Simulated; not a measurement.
According to PBEsol in a plane-wave PAW code, Be$_{2}$B in the fluorite or antifluorite type structure (Fm-3m) relaxes to a = 4.553 Å. B has 8 nearest neighbours from 1.97 Å (cubic). Its formation energy from the elements is 0.049 eV/atom, with no fitted shifts.

Electronic character: metallic (no gap).

An equation-of-state fit gives a bulk modulus of 148 GPa. The relaxed-ion elastic constants in GPa are C11 = 268, C12 = 88.1, C44 = 137. The elastic constants imply a Debye temperature near 1250 K. Bader charges are Be +1.54, B -3.07 e.

The workflow started from an entry of the Crystallography Open Database (COD). Whether it is the stable phase at ambient conditions was not checked. The PBEsol relaxation kept the symmetry of its start; its stability against distortions is not shown here. As this level gives no gap, shear constants depend on the k-mesh and smearing (Fermi–Dirac, 0.1 eV here). The references are the lowest solids computed at this level, not always the standard phases.

Potentials: the later of the program's two PAW sets.
